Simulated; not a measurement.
Density of states of a VMo cell (elements on a bcc lattice, relaxed), per eV and atom, broadened by Gaussian smearing of width 0.1 eV and averaged over bins of 0.3 eV, from 8 eV under the Fermi level at most up to where the solved bands end.

The calculation used DFT PBE, scalar-relativistic, plane waves, PAW.

Cutoff 420 eV; k points 6×6×6 on the computed 16-atom cell (Γ-centred); Gaussian smearing, width 0.10 eV; no spin polarisation.

```
CELL_PARAMETERS angstrom
6.14753 0.00002 -0.00010
0.00002 6.15492 -0.00057
-0.00010 -0.00058 6.14651
ATOMIC_POSITIONS crystal
V 0.00050 0.99979 0.00019
V 0.25246 0.24984 0.24994
V 0.50050 0.49979 0.00529
V 0.50051 0.99974 0.49838
V 0.74856 0.24982 0.24993
V 0.25246 0.74970 0.24993
V 0.50051 0.49974 0.49908
V 0.74854 0.74969 0.24992
Mo 0.50051 0.99979 0.00796
Mo 0.00050 0.49979 0.00321
Mo 0.00051 0.99975 0.49303
Mo 0.00051 0.49974 0.49335
Mo 0.25267 0.24980 0.74973
Mo 0.74835 0.24979 0.74972
Mo 0.25266 0.74975 0.74972
Mo 0.74834 0.74974 0.74970
```

```
E − E_F (eV) total Mo 4d V 3d Mo 5s V 4s
       -6.70  0.009  0.000  0.000  0.005  0.004
       -6.40  0.038  0.000  0.000  0.019  0.015
       -6.10  0.059  0.000  0.000  0.030  0.023
       -5.80  0.060  0.001  0.000  0.030  0.023
       -5.50  0.101  0.003  0.001  0.051  0.037
       -5.20  0.111  0.006  0.002  0.051  0.045
       -4.90  0.115  0.010  0.003  0.050  0.044
       -4.60  0.245  0.050  0.010  0.090  0.080
       -4.30  0.527  0.269  0.054  0.090  0.098
       -4.00  0.912  0.556  0.126  0.108  0.100
       -3.70  1.109  0.669  0.180  0.118  0.115
       -3.40  0.981  0.615  0.192  0.079  0.074
       -3.10  1.099  0.653  0.258  0.085  0.078
       -2.80  1.299  0.780  0.375  0.059  0.058
       -2.50  0.950  0.598  0.280  0.026  0.026
       -2.20  1.095  0.737  0.296  0.022  0.018
       -1.90  1.288  0.744  0.460  0.028  0.026
       -1.60  1.377  0.681  0.602  0.027  0.031
       -1.30  1.436  0.612  0.704  0.033  0.040
       -1.00  1.566  0.629  0.769  0.042  0.060
       -0.70  1.642  0.571  0.886  0.059  0.063
       -0.40  1.566  0.475  0.902  0.063  0.053
       -0.10  0.851  0.226  0.502  0.038  0.033
        0.20  0.623  0.175  0.308  0.043  0.041
```

The columns after the total are the largest Löwdin projections on the valence shells of the potentials, so they needn't add up, and the weight of a shell that a potential lacks goes to other orbitals. The cell has no gap on the mesh.

Cost: 2 runs of about 17 core-minutes in all (earlier runs that led there not counted), on Intel Xeon Processor @ 2.50GHz (Skylake/Cascade Lake) (shared hosts).